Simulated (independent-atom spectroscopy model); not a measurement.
Ion backscattering of PrB₂Pt₂C

Material: PrB₂Pt₂C, density 11.562 g/cm³ (from a DFT-relaxed cell). Simulated ion backscattering from a thin film (Rutherford cross sections with L'Ecuyer screening, mean atomic weights, no energy loss or resonances); ideal resolution, and atoms about as light as the ion give no peak.

Input settings:

```yaml
task: "rbs"
elements: ["Pr", "B", "Pt", "C"]
counts: [1, 2, 2, 1]
density: 11.562   # g/cm^3
ion: "He"
ion_energy: 2.0   # MeV
scattering_angle: 150   # deg
```

Conditions: 2 MeV ⁴He ions, scattering angle 150°.

| energy (keV) | assignment | relative intensity | kinematic factor | cross section (b/sr) |
| --- | --- | --- | --- | --- |
| 467 | B | 0.32 | 0.2334 | 0.0287 |
| 547 | C | 0.24 | 0.2736 | 0.0436 |
| 1799 | Pr | 28.7 | 0.8994 | 5.11 |
| 1853 | Pt | 100.0 | 0.9263 | 8.90 |

Question: How do the shares of the listed intensity compare with the atomic fractions?

Answer: Pt: 77.3 % of the intensity, 33.3 % of the atoms; Pr: 22.2 % of the intensity, 16.7 % of the atoms; B: 0.2 % of the intensity, 33.3 % of the atoms; C: 0.2 % of the intensity, 16.7 % of the atoms. The Rutherford cross section grows roughly as Z².
